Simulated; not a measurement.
SiO$_{2}$:
```cif
data_O16Si8
_chemical_formula_sum 'Si8 O16'
_space_group_name_H-M_alt 'C2/c'
_space_group_IT_number 15
_space_group_name_Hall '-C 2yc'
_cell_length_a 8.90189
_cell_length_b 4.94409
_cell_length_c 8.85519
_cell_angle_alpha 90.000
_cell_angle_beta 112.162
_cell_angle_gamma 90.000
loop_
_space_group_symop_operation_xyz
  'x, y, z'
  '-x, -y, -z'
  '-x, y, -z+1/2'
  'x, -y, z+1/2'
  'x+1/2, y+1/2, z'
  '-x+1/2, -y+1/2, -z'
  '-x+1/2, y+1/2, -z+1/2'
  'x+1/2, -y+1/2, z+1/2'
loop_
_atom_site_label
_atom_site_type_symbol
_atom_site_symmetry_multiplicity
_atom_site_Wyckoff_symbol
_atom_site_fract_x
_atom_site_fract_y
_atom_site_fract_z
_atom_site_occupancy
Si1 Si 8 f 0.18773 0.15309 0.31295 1
O1 O 8 f 0.20296 0.39732 0.19746 1
O2 O 4 e 0.00000 0.05793 0.25000 1
O3 O 4 d 0.25000 0.25000 0.50000 1
```
(The calculation used a cell of 12 atoms; values per cell refer to that cell.)

Relaxed with PBEsol.

Problem. Decompose the optical modes at the zone centre into irreducible representations, and say which are infrared and Raman allowed.

Solution. Point group 2/m: Γ_opt = 7Ag + 9Au + 8Bg + 9Bu. Infrared: Au, Bu. Raman: Ag, Bg.

Problem. Assign frequencies (DFPT, the unnamed program at the PBEsol level (PAW); without the LO–TO term).

Solution. Bg 66, Au 69, Bu 82, Ag 95, Au 187, Ag 203, Au 258, Bu 267, Bg 297, Bg 324, Bu 354, Ag 374, Au 398, Bg 409, Bu 413, Ag 424, Au 429, Bu 439, Au 484, Bg 677, Ag 741, Au 759, Ag 761, Bu 766, Bg 791, Bu 1054, Bg 1055, Ag 1057, Au 1058, Bu 1080, Bu 1141, Bg 1154, Au 1231 cm⁻¹.

Subscripts of B labels follow the axes of the standard setting.

The first step of the workflow began from a Materials Project structure, measured or hypothetical; the Crystallography Open Database files this formula in space group No. 15, but the cells were not matched. It is not the phase usual at ambient conditions (space group No. 92, 152, 154). The PBEsol relaxation kept the symmetry of its start; of distortions, only those at the zone centre were tested.

Potentials: the later of the program's two PAW sets.
